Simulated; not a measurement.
Input:

Input:
```yaml
crystal:
  lattice:
    - [0.0, 2.357271, 2.357271]
    - [2.357271, 0.0, 2.357271]
    - [2.357271, 2.357271, 0.0]
  atoms:
    - { symbol: N, position: [0.0, 0.0, 0.0] }
    - { symbol: Y, position: [0.5, 0.5, 0.5] }
kpoints:
  mp_grid: { grid: [9, 9, 9] }
basis: { xc_grid: 2 }
hamiltonian:
  xc: pbesol
  pseudopotentials: { kind: paw }
scf:
  occupations: { method: gaussian, width: 0.05 }
relax:
  f_tol: 0.02
  max_steps: 150
  cell: {}
output: { eigenvalues: true }
```

Output (shortened):

```
Pseudopotential: N, paw, valence charge 5
Pseudopotential: Y, paw, valence charge 11
Functional definition: PBEsol
Crystal: 2 atoms, lattice volume = 26.197 Å³
Basis set: ecut = 420 eV, 531 PW (Γ), exchange–correlation on 48×48×48 points (8 copies of the dense FFT grid, shifted against one another)
Bands: 12, of which v1, the nominal top of the filled ones, is band 8 counted from 1 (7 counted from 0)
Symmetry: 48 space group operations
Space group: Fm-3m (ITA 225), of the structure as read, at distance tolerance 3.0e-5 Å
k-points: 35 of 729
the search or the solves at the SCF's close seem to have found levels that the self-consistency loop had missed (the run counts 1) …
SCF 1 converged in 6 iterations: F = -4177.110906 eV  dr2 = 7.69e-10
relax step   1: F+E_penalty+E_count = -4177.11090638 eV  Δ(F+E_penalty+E_count) = +0.000e0 eV  max|allowed force component| = 0.0 eV/Å  Δτ_max = 0.0000 Å  P = +18.337 GPa  Ω = 26.197 Å³  (6 SCF iters, dr2 threshold 1.00e-7 eV, accepted)
Crystal: 2 atoms, lattice volume = 30.222 Å³
Basis set: ecut = 420 eV, 609 PW (Γ), exchange–correlation on 48×48×48 points (8 copies of the dense FFT grid, shifted against one another)
SCF 2 converged in 6 iterations: F = -4177.181851 eV  dr2 = 8.16e-10
relax step   2: F+E_penalty+E_count = -4177.18185140 eV  Δ(F+E_penalty+E_count) = -7.095e-2 eV  max|allowed force component| = 0.0 eV/Å  Δτ_max = 0.0000 Å  P = -8.947 GPa  Ω = 30.222 Å³  energy of the carried Pulay correction = -7.839e-3 eV  (6 SCF iters, dr2 …
Crystal: 2 atoms, lattice volume = 28.773 Å³
Basis set: ecut = 420 eV, 537 PW (Γ), exchange–correlation on 48×48×48 points (8 copies of the dense FFT grid, shifted against one another)
SCF 3 converged in 6 iterations: F = -4177.231875 eV  dr2 = 2.16e-11
relax step   3: F+E_penalty+E_count = -4177.23187501 eV  Δ(F+E_penalty+E_count) = -5.002e-2 eV  max|allowed force component| = 0.0 eV/Å  Δτ_max = 0.0000 Å  P = -1.200 GPa  Ω = 28.773 Å³  energy of the carried Pulay correction = -5.148e-3 eV  (6 SCF iters, dr2 …
Crystal: 2 atoms, lattice volume = 28.561 Å³
SCF 4 converged in 6 iterations: F = -4177.233011 eV  dr2 = 1.33e-14
relax step   4: F+E_penalty+E_count = -4177.23301147 eV  Δ(F+E_penalty+E_count) = -1.136e-3 eV  max|allowed force component| = 0.0 eV/Å  Δτ_max = 0.0000 Å  P = +0.103 GPa  Ω = 28.561 Å³  energy of the carried Pulay correction = -4.742e-3 eV  (6 SCF iters, dr2 …
Crystal: 2 atoms, lattice volume = 28.578 Å³
SCF 5 converged in 7 iterations: F = -4177.232985 eV  dr2 = 1.55e-17
relax step   5: F+E_penalty+E_count = -4177.23298482 eV  Δ(F+E_penalty+E_count) = +2.665e-5 eV  max|allowed force component| = 0.0 eV/Å  Δτ_max = 0.0000 Å  P = -0.001 GPa  Ω = 28.578 Å³  energy of the carried Pulay correction = -4.774e-3 eV  (7 SCF iters, dr2 …
Crystal: 2 atoms, lattice volume = 28.578 Å³
SCF 6 converged in 6 iterations: F = -4177.240296 eV  dr2 = 5.53e-14
relax step   6: F+E_penalty+E_count = -4177.24029607 eV  Δ(F+E_penalty+E_count) = -7.311e-3 eV  max|allowed force component| = 0.0 eV/Å  Δτ_max = 0.0000 Å  P = +0.365 GPa  Ω = 28.578 Å³  stress off target by 3.65e-1 GPa  SCF on the basis re-selected at this …
Crystal: 2 atoms, lattice volume = 28.636 Å³
SCF 7 converged in 6 iterations: F = -4177.240252 eV  dr2 = 2.09e-15
relax step   7: F+E_penalty+E_count = -4177.24025208 eV  Δ(F+E_penalty+E_count) = +4.399e-5 eV  max|allowed force component| = 0.0 eV/Å  Δτ_max = 0.0000 Å  P = +0.010 GPa  Ω = 28.636 Å³  energy of the carried Pulay correction = -1.123e-4 eV  (6 SCF iters, dr2 …
Crystal: 2 atoms, lattice volume = 28.636 Å³
SCF 8 converged in 9 iterations: F = -4177.240365 eV  dr2 = 2.47e-17
relax step   8: F+E_penalty+E_count = -4177.24036474 eV  Δ(F+E_penalty+E_count) = -1.127e-4 eV  max|allowed force component| = 0.0 eV/Å  Δτ_max = 0.0000 Å  P = +0.013 GPa  Ω = 28.636 Å³  stress off target by 1.29e-2 GPa  SCF on the basis re-selected at this …
SCF converged after 9 iterations
Stability not checked: this state was not tested for a lower state beside it, because too few of the mixer's solves of this state at the end of the SCF gave a …
Free energy (F): -4177.240365 eV
Harris-Foulkes:  -4177.240365 eV  (|F-HF|=9.09e-13)
Internal energy: -4177.240311 eV  (E = F + TS)
E sigma→0 (E₀):  -4177.240338 eV
Entropy (-TS):   -0.000053 eV (-0.027 meV/atom)
Fermi energy:    12.164546 eV
--- Per-component energies (eV) ---
  E_band       = -46.467987
  E_kinetic    = 437.402019
  E_local      = -594.590485  (includes V_loc(G=0)·N_el)
  E_nonlocal   = 96.554756
  E_hartree    = 182.374190
  E_xc         = -233.606979
  E_vxc        = -277.327611  (∫ρ·V_xc dr)
  E_paw        = -2895.465916  (= ΣΔE_a)
  E_vpaw       = -73.255141  (= ΣTr[D̂ρ^β])
  E_aug_tail   = 0.000094  (compensation charges beyond the density's cutoff)
  E_ewald      = -1170.084863
  E_core_change = 0.176872  (= ΣΔE_core)
  E_smearing   = -0.000053  (= −TS)
  E_closure    = 0.000000  (closes the sum)
  Σ components = -4177.240365   (vs F -4177.240365, Δ=0.00e0)
--- Forces (eV/Å), atoms counted from 1 ---
  atom   1  N      0.00000000     0.00000000     0.00000000
  atom   2  Y      0.00000000     0.00000000     0.00000000
  max |Σ_I F_I| component: 0.0 eV/Å
--- Stress (GPa, compression-positive) ---
        0.012941       0.000000       0.000000
        0.000000       0.012941       0.000000
        0.000000       0.000000       0.012941
  P = ⅓ Tr σ = 0.0129 GPa (0.129 kbar)
--- Band table (eV; the first three rows and the last of 35) ---
  k-point 0: bands = ["-28.4734", "-8.1348", "-8.1348", "-8.1348", "-0.7886", "12.1027", "12.1027", "12.1027", "15.2273", "15.2273", "15.2273", "16.3711"]
  k-point 1: bands = ["-28.4580", "-8.3032", "-8.1455", "-8.1455", "-0.5602", "11.3386", "11.6774", "11.6774", "15.3214", "15.5378", "15.5378", "17.0726"]
  k-point 2: bands = ["-28.4185", "-8.6961", "-8.1725", "-8.1725", "-0.0028", "9.9538", "10.8759", "10.8759", "15.6256", "16.3506", "16.3506", "18.4485"]
  k-point 34: bands = ["-28.2992", "-8.8868", "-8.7227", "-8.5261", "0.1974", "9.7921", "10.4867", "10.5857", "15.5914", "16.7783", "19.6481", "20.0529"]
--- Relaxed structure (6 steps of the walk, 6 accepted, 2 SCFs on fresh bases) ---
  F+E_penalty+E_count = -4177.24036474 eV   max|allowed force component| = 0.0 eV/Å   (the final SCF, on the basis selected at the relaxed cell)
  cell:  # Å, volume = 28.6361 Å³
    - [0.0, 2.4282578685533216, 2.4282578685533216]
    - [2.4282578685533216, 0.0, 2.4282578685533216]
    - [2.4282578685533216, 2.4282578685533216, 0.0]
  atoms:
    - { symbol: N, position: [0.0, 0.0, 0.0] }
    - { symbol: Y, position: [0.5, 0.5, 0.5] }
```

Cost: about 10 core-seconds (a rough figure) on shared cores.

The PBEsol relaxation kept the symmetry of its start. No spin polarisation was allowed. Scalar-relativistic: spin–orbit coupling is off unless named, which matters more the heavier the elements.

Potentials: the later of the program's two PAW sets.

The program is a plane-wave DFT code.
